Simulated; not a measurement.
An input:

Input:
```yaml
crystal:
  lattice:
    - [-2.2969324882, 2.2969324882, 5.1324213883]
    - [2.2969324882, -2.2969324882, 5.1324213883]
    - [2.2969324882, 2.2969324882, -5.1324213883]
  atoms:
    - { symbol: Ba, position: [0.0003113696, 0.0003113696, 0.0] }
    - { symbol: Ge, position: [0.246326878, 0.746326878, 0.5] }
    - { symbol: Ge, position: [0.746326878, 0.246326878, 0.5] }
    - { symbol: Ge, position: [0.6004888445, 0.6004888445, 0.0] }
    - { symbol: Pt, position: [0.3512660297, 0.3512660297, 0.0] }
kpoints:
  mp_grid: { grid: [13, 13, 13] }
  band_path:
    path:
      - [[0.0, 0.0, 0.0], [0.0, 0.0, 0.5], [0.25, 0.25, 0.25], [0.0, 0.5, 0.0], [0.0, 0.0, 0.0], [0.5, 0.5, -0.5], [0.3000716448, 0.6999283552, -0.3000716448]]  # Γ-X-P-N-Γ-M-S
      - [[-0.3000716448, 0.3000716448, 0.3000716448], [0.0, 0.0, 0.0]]  # S_0-Γ
      - [[0.0, 0.0, 0.5], [-0.1001432895, 0.1001432895, 0.5]]  # X-R
      - [[0.5, 0.5, -0.1001432895], [0.5, 0.5, -0.5]]  # G-M
    npoints: 12
hamiltonian:
  xc: r2scan
  pseudopotentials: { kind: paw }
scf:
  n_extra_bands: 10
  convergence: { dr2_threshold: 0.0000000001 }
  occupations: { method: gaussian, width: 0.05 }
checkpoint: { write: metal.run }
output:
  forces: true
  stress: true
  eigenvalues: true
  cutoff_correction: 700 eV
  dos:
    e_range: [-15.0, 12.0]
    de: 0.05
    nscf_kmesh: { grid: [19, 19, 19] }
    projected: { site_lists: { cell: [Ba, Ge, Pt] } }
```

Problem. How many symmetry operations and irreducible k-points will the run report?

Solution. 8 operations, 196 of 2197 k-points.

Problem. With a cutoff of 500 eV, how many plane waves at Γ?

Solution. 2767.

It took roughly 15 core-minutes on shared server cores.

Space group I4mm. The workflow started from a Materials Project entry (that database holds measured and hypothetical structures alike); the Crystallography Open Database files this formula in space group No. 107, but the cells were not matched. Whether it is the stable phase at ambient conditions was not checked. The r²SCAN relaxation kept the symmetry of its start; its stability against distortions is not shown here. The run is not spin-polarised. Scalar-relativistic: spin–orbit coupling is off unless named, which matters more the heavier the elements.

Potentials: the later of the program's two PAW sets.

The program is a plane-wave DFT code.
